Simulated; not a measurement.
Starting cell, NaNbO3 (cubic perovskite):

```
CELL_PARAMETERS angstrom
      7.88850     0.00000     0.00000
      3.94425     3.94425     0.00000
      3.94425     0.00000     3.94425
ATOMIC_POSITIONS crystal
  Na 0.00000 0.00000 0.00000
  Na 0.50000 0.00000 0.00000
  Nb 0.75000 0.50000 0.50000
  Nb 0.25000 0.50000 0.50000
  O  0.50000 0.50000 0.50000
  O  0.00000 0.50000 0.50000
  O  0.00000 0.50000 0.00000
  O  0.50000 0.50000 0.00000
  O  0.00000 0.00000 0.50000
  O  0.50000 0.00000 0.50000
```

The atoms are displaced by Q × the pattern below (from a DFPT mode at R = (0.5, 0.5, 0.5), largest move 1; Q in Å), at fixed cell. It is one choice among 3 degenerate patterns. (q is in reciprocal vectors of the primitive cell; the cell shown is doubled to hold the pattern.)

| atom | x | y | z |
|---|---|---|---|
| Nb3 | 0.000 | 0.000 | 1.000 |
| Nb4 | 0.000 | 0.000 | -1.000 |

Atoms not listed stay in place.

All values below come from PBEsol (plane waves to 420 eV, PAW, scalar-relativistic). k mesh 8×8×8 (Γ-centred), Fermi-Dirac smearing 0.05 eV. E stands for the smeared free energy. Left out: 2 of 13 points, with atoms too close for the PAW data. NaNbO3 is run without spin polarisation. NaNbO3 was relaxed with its symmetry unable to fall. This is a high-temperature form of NaNbO3. ΔE is measured from the undisplaced structure.

```tsv
Q (Å)	ΔE (meV/cell)
-0.233	2676
-0.140	910
-0.047	98
0.047	98
0.140	910
0.233	2676
```

**Question.** Which DFPT wavenumber at R = (0.5, 0.5, 0.5) belongs to this mode?
A) 934 cm⁻¹
B) 362 cm⁻¹
C) 108 cm⁻¹
D) 500 cm⁻¹

**Answer.** B, 362 cm⁻¹. The curvature of the scan gives 362 cm⁻¹

(A displaced cell: forces are minus the slopes of the energy, force constants its curvatures, and phonons follow from these.)
